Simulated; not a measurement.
Data:

CuCl:
```yaml
crystal:
  lattice:
    - [0.00000, 2.72411, 2.72411]
    - [2.72411, 0.00000, 2.72411]
    - [2.72411, 2.72411, 0.00000]
  atoms:
    - { symbol: Cu, position: [0.75000, 0.75000, 0.75000] }
    - { symbol: Cl, position: [0.50000, 0.50000, 0.50000] }
```

This is the HSE06-relaxed structure.

Task: All from the unnamed program at the HSE06 level (PAW), unless another level is named. Predict the band gap.

Result: 2.35 eV (direct).

Task: Next, the valence-band maximum?

Result: at Γ.

Space group F-43m (zinc blende). The HSE06 relaxation kept the symmetry of its start. The run is not spin-polarised. The hybrid was solved on a coarse mesh, the path and, where they were found, the r²SCAN edge points; its band edges are the extreme levels among these.

Potentials: the later of the program's two PAW sets.
